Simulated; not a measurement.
# Ga₃As and its competing phases

These are results of DFT PBE, scalar-relativistic, plane waves, PAW, not measurements. All cells share a 420 eV cutoff and Γ-centred k meshes spaced at most about 0.3 Å⁻¹ (about 0.25 or finer for metals, 2π included). No spin polarisation.

The zero of energy is the elements' standard structures at the same level; no fitted shifts are applied.

All energies are static (0 K, no zero-point motion). The reference form of As is held partly by dispersion forces, which this level lacks.

The competitors are the elements and 2 reference phases of this chemical system (from databases or known types: Ga3As, GaAs), relaxed at the same level; other known phases may be missing.

The candidate was reached from: random cell.

```
CELL_PARAMETERS angstrom
1.91677 1.10665 6.41350
-1.91677 1.10665 6.41350
0.00000 -2.21330 6.41350
ATOMIC_POSITIONS crystal
Ga 0.25664 0.25664 0.25664
Ga 0.74336 0.74336 0.74336
Ga 0.50000 0.50000 0.50000
As 0.00000 0.00000 0.00000
```

The lowest competing mixture at this composition:

| phase | space group | source | share of atoms | ΔE_f (eV/atom) |
| --- | --- | --- | --- | --- |
| Ga | - | element | 0.5000 | -0.0013 |
| GaAs | F-43m (No. 216) | COD | 0.5000 | -0.352 |

The lowest database cell of Ga (-0.0013) lies slightly below the reference, hence the non-zero entry.

Question: What are the hull's energy here, the candidate's formation energy and its margin?

Answer: The hull lies at -0.177 eV/atom, the weighted sum of the last column. The candidate has -0.009 eV/atom, which is 168 meV/atom above it (167 meV/atom from unrounded values). The candidate matches no cell in the subsets of the Crystallography Open Database and the Materials Project at hand. It is metastable at best. Whether it is a true minimum wasn't tested by phonons.
